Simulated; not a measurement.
An input:

Input:
```yaml
crystal:
  lattice:
    - [5.1763033513, 0.0, 0.0]
    - [-2.5881516757, 4.4828101999, 0.0]
    - [0.0, 0.0, 4.191293872]
  atoms:
    - { symbol: Ga, position: [0.3333333333, 0.6666666667, 0.75] }
    - { symbol: Ga, position: [0.6666666667, 0.3333333333, 0.25] }
    - { symbol: Cu, position: [0.1652670453, 0.3305340905, 0.25] }
    - { symbol: Cu, position: [0.8347329547, 0.6694659095, 0.75] }
    - { symbol: Cu, position: [0.8347329547, 0.1652670453, 0.75] }
    - { symbol: Cu, position: [0.1652670453, 0.8347329547, 0.25] }
    - { symbol: Cu, position: [0.6694659095, 0.8347329547, 0.25] }
    - { symbol: Cu, position: [0.3305340905, 0.1652670453, 0.75] }
kpoints:
  mp_grid: { grid: [9, 9, 10] }
  band_path:
    path:
      - [[0.0, 0.0, 0.0], [0.5, 0.0, 0.0], [0.3333333333, 0.3333333333, 0.0], [0.0, 0.0, 0.0], [0.0, 0.0, 0.5], [0.5, 0.0, 0.5], [0.3333333333, 0.3333333333, 0.5], [0.0, 0.0, 0.5]]  # Γ-M-K-Γ-A-L-H-A
      - [[0.5, 0.0, 0.5], [0.5, 0.0, 0.0]]  # L-M
      - [[0.3333333333, 0.3333333333, 0.5], [0.3333333333, 0.3333333333, 0.0]]  # H-K
    npoints: 12
hamiltonian:
  xc: r2scan
  pseudopotentials: { paw: { folder: ./paw }, kind: paw }
scf:
  n_extra_bands: 16
  convergence: { dr2_threshold: 0.0000000001 }
  occupations: { method: gaussian, width: 0.1 }
checkpoint: { write: metal.run }
output:
  forces: true
  stress: true
  eigenvalues: true
  cutoff_correction: 700 eV
  dos:
    e_range: [-15.0, 12.0]
    de: 0.05
    nscf_kmesh: { grid: [14, 14, 15] }
    projected: { site_lists: { cell: [Cu, Ga] } }
```

Question: How many symmetry operations and irreducible k-points will the run report?

Answer: 24 operations, 72 of 810 k-points.

Question: With a cutoff of 500 eV, how many plane waves at Γ?

Answer: 2439.

It took roughly 6 core-minutes on shared server cores.

Space group P6_3/mmc. The first step of the workflow began from a Materials Project structure, measured or hypothetical; the Crystallography Open Database copy checked does not list it. With Ga and Cu taken as one species the structure is close to plain hcp, so it may be an ordered model of a mixed-site phase. Its standing as an ambient phase is unchecked. The cell was relaxed with r²SCAN under the symmetry of its start; its stability against distortions is not shown here. No spin polarisation was allowed.

Potentials: the earlier of the program's two PAW sets. The files were generated under PBE; for other functionals the program regenerates the frozen cores, and for LDA and PBEsol the local potential too.

The program is a plane-wave DFT code.
